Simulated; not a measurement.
Question: TiRh (L1₀ or tetragonal B2, P4/mmm) is relaxed with PBE in a plane-wave PAW code. What lattice parameters of the conventional cell result?

Answer: a = 2.966 Å, c = 3.407 Å.

The workflow started from an entry of the Crystallography Open Database (COD). Whether it is the stable phase at ambient conditions was not checked. The PBE relaxation kept the symmetry of its start; whether a distortion lowers the energy is not shown. No spin polarisation was allowed. Axis ratios of metals converge slowly with the k-mesh, so a and c are less sure than the volume.

Potentials: the later of the program's two PAW sets.
